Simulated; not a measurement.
Given:

Mg₃SnO:
Space group Pm-3m (No. 221); a = b = c = 4.3482 Å, α = β = γ = 90.00°

```tsv
atom	site	symmetry	x	y	z
Sn	1a	m-3m	0.0000	0.0000	0.0000
O	1b	m-3m	0.5000	0.5000	0.5000
Mg	3c	4/mm.m	0.0000	0.5000	0.5000
```

This is the PBEsol-relaxed structure.

Q: All from the unnamed program at the PBEsol level (PAW), unless another level is named. Estimate the highest zone-centre frequency.

A: 318 cm⁻¹.

Q: Give the Debye temperature from the elastic constants.

A: 434 K.

The start of the workflow was typed in or built on a structure type; neither database checked (COD, Materials Project) lists it. Whether it is the stable phase at ambient conditions was not checked. The PBEsol relaxation kept the symmetry of its start; of distortions, only those at the zone centre were tested. As this level gives no gap, shear constants depend on the k-mesh and smearing (Fermi–Dirac, 0.1 eV here). As this level gives no gap, phonon frequencies hold no LO–TO term and depend on the k-mesh and smearing (Fermi–Dirac, 0.1 eV here). Scalar-relativistic: spin–orbit coupling is off unless named, which matters more the heavier the elements.

Potentials: the earlier of the program's two PAW sets. The files were generated under PBE; for other functionals the program regenerates the frozen cores, and for LDA and PBEsol the local potential too.
